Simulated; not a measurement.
Si3N4 in space group I-43d (No. 220; N on 16c, Si on 12b) under volume change, plane-wave PAW PBEsol, shape and atoms relaxed at each volume.

```json
[
 {"V (Å³/atom)": "8.740", "E − E(relaxed) (meV/atom)": "…", "P (GPa)": "…", "gap on the k-mesh (eV)": "…"},
 {"V (Å³/atom)": "9.028", "E − E(relaxed) (meV/atom)": "30.8", "P (GPa)": "17.87", "gap on the k-mesh (eV)": "4.06"},
 {"V (Å³/atom)": "9.316", "E − E(relaxed) (meV/atom)": "7.4", "P (GPa)": "8.37", "gap on the k-mesh (eV)": "4.04"},
 {"V (Å³/atom)": "9.604", "E − E(relaxed) (meV/atom)": "0.0", "P (GPa)": "0.00", "gap on the k-mesh (eV)": "3.98"},
 {"V (Å³/atom)": "9.892", "E − E(relaxed) (meV/atom)": "…", "P (GPa)": "…", "gap on the k-mesh (eV)": "…"},
 {"V (Å³/atom)": "10.181", "E − E(relaxed) (meV/atom)": "25.7", "P (GPa)": "-13.66", "gap on the k-mesh (eV)": "3.74"},
 {"V (Å³/atom)": "10.469", "E − E(relaxed) (meV/atom)": "55.4", "P (GPa)": "-19.17", "gap on the k-mesh (eV)": "3.62"}
]
```

What belongs in the gaps?


- 9.892, E − E(relaxed) (meV/atom): 6.7
- 9.892, P (GPa): -7.31
- 9.892, gap on the k-mesh (eV): 3.86
- 8.740, E − E(relaxed) (meV/atom): 72.4
- 8.740, P (GPa): 28.54
- 8.740, gap on the k-mesh (eV): 4.04

What does a third-order Birch–Murnaghan fit give for V₀, B₀ and B′?

V₀ = 9.61 Å³/atom, B₀ = 259 GPa, B′ = 3.4.

The workflow started from an entry of the Crystallography Open Database (COD), which files this formula under 4 space groups. It is not the phase usual at ambient conditions (space group No. 176). The cell was relaxed with PBEsol under the symmetry of its start; phonons on a q-mesh show no instability.

Potentials: the earlier of the program's two PAW sets. The files were generated under PBE; for other functionals the program regenerates the frozen cores, and for LDA and PBEsol the local potential too.
